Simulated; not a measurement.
# How far is this InGaAs2 from the hull?

All numbers below come from an electronic-structure code, DFT PBE, scalar-relativistic, plane waves, PAW. All cells share a 420 eV cutoff and Γ-centred k meshes spaced at most about 0.3 Å⁻¹ (about 0.25 or finer for metals, 2π included). No spin polarisation.

Energies over the elements count from the elements' standard structures at the same level, with no fitted energy shifts.

Temperature and zero-point effects are left out. The reference form of As is held partly by dispersion forces, which this level lacks.

The competitors are the elements and 9 reference phases of this chemical system (from databases or known types, among them Ga3As, GaAs, In2GaAs3, In3As, In3Ga, InAs, InGa, InGa3), relaxed at the same level; other known phases may be missing.

The candidate was reached from: random cell.

```xyz
4
Lattice="5.3820 0.0000 0.0000 0.0000 5.3820 0.0000 0.0000 0.0000 2.9900" Properties=species:S:1:pos:R:3 pbc="T T T"
In    2.6910    2.6910    1.4950
Ga    0.0000    0.0000    0.0000
As    0.0000    2.6910    0.0000
As    2.6910    0.0000    0.0000
```

**Question.** Into what would it decompose?

**Answer.** Its formation energy is 0.130 eV/atom. The lowest competing mixture at this composition is this:

| phase | space group | source | share of atoms | ΔE_f (eV/atom) |
| --- | --- | --- | --- | --- |
| GaAs | F-43m (No. 216) | COD | 0.5000 | -0.352 |
| InAs | F-43m (No. 216) | COD | 0.5000 | -0.244 |

The mixture lies at -0.298 eV/atom, and the candidate lies 0.43 eV/atom above it. The candidate matches no cell in the subsets of the Crystallography Open Database and the Materials Project at hand. The margin is far too high for a likely synthesis.
